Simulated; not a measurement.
## Al5Rh: competing structures

These are results of DFT PBE, scalar-relativistic, plane waves, PAW, not measurements. Settings: cutoff 420 eV, Γ-centred meshes spaced at most about 0.3 Å⁻¹, and about 0.25 Å⁻¹ or finer for metals (2π included), Gaussian smearing. Spin is collinear in cells that carry moments; the others ran without spin or lost their moments.

The zero of energy is the elements' standard structures at the same level; no fitted shifts are applied.

All energies are static (0 K, no zero-point motion). The comparison covers the computed candidates alone. Another magnetic order may lie lower.

Invented guesses were relaxed alike, and ends that match in structure, energy and magnetic state were merged. ΔE counts from the first row. Coordination counts all near atoms (those within 1.25 times the shortest distance at each site; a plus sign parts nearer from farther groups; a slash parts the counts of unlike sites). The ends were matched against large subsets of the Crystallography Open Database and the Materials Project, so a missing match doesn't prove that a structure is unreported.

| # | reached from | type and space group | atoms | Å³/atom | coordination | ΔE (meV/atom) | gap on mesh (eV) | moments | in databases |
| --- | --- | --- | --- | --- | --- | --- | --- | --- | --- |
| 1 | CaAu5 type (F-43m) | F-43m (No. 216) | 6 | 15.9 | Al 6+6/16, Rh 16 | 0 | 0.00 | none | no match |
| 2 | TbCo5 type (P6/mmm) | CaCu5, P6/mmm (No. 191) | 6 | 16.9 | Al 4+4/12, Rh 6+12 | 167 | 0.00 | none | no match |
| 3 | random cell | P4/mmm (No. 123) | 6 | 31.2 | Al 2/4/6, Rh 4 | 808 | 0.00 | none | no match |
| 4 | random cell | P6/mmm (No. 191) | 6 | 29.0 | Al 1+7/4+4, Rh 2 | 839 | 0.00 | parallel, 0.8 μB | no match |

The lowest: Space group F-43m (No. 216), cubic, a = 7.258 Å. Al on a site of symmetry 3m is surrounded by 6 Al at 2.56–2.57 Å, 3 Al at 3.01 Å and 3 Rh at 3.01 Å; Al on a site of symmetry -43m has 12 Al at 3.01 Å and 4 Rh at 3.14 Å; Rh has 16 Al at 3.01–3.14 Å. Its energy over the elements is +0.04 eV/atom. The separate elements lie lower, so it is unstable against them. An observed structure of this formula, if there is one, may be missing.

```cif
data_structure
_symmetry_space_group_name_H-M 'F-43m'
_symmetry_Int_Tables_number 216
_cell_length_a 7.2577
_cell_length_b 7.2577
_cell_length_c 7.2577
_cell_angle_alpha 90.000
_cell_angle_beta 90.000
_cell_angle_gamma 90.000
_cell_volume 382.30
loop_
_atom_site_label
_atom_site_type_symbol
_atom_site_symmetry_multiplicity
_atom_site_Wyckoff_symbol
_atom_site_fract_x
_atom_site_fract_y
_atom_site_fract_z
_atom_site_occupancy
Al1 Al 16 e 0.62484 0.12484 0.12484 1
Al2 Al 4 c 0.25000 0.25000 0.25000 1
Rh1 Rh 4 a 0.00000 0.00000 0.00000 1
```

The second: Space group P6/mmm (No. 191), hexagonal, a = 5.003 Å, c = 4.689 Å. Al on a site of symmetry -6m2 is surrounded by 9 Al at 2.75–2.89 Å and 3 Rh at 2.89 Å; Al on a site of symmetry mmm has 4 Al at 2.50 Å and 4 Al at 2.75 Å; Rh is surrounded by 6 Al at 2.89 Å. Counting all near atoms, the first has Al 6+6/16, Rh 16 and the second has Al 4+4/12, Rh 6+12. Cells relaxed within their symmetry can be saddle points. Some candidate types were left out of the draw beforehand, so a known form may be missing.
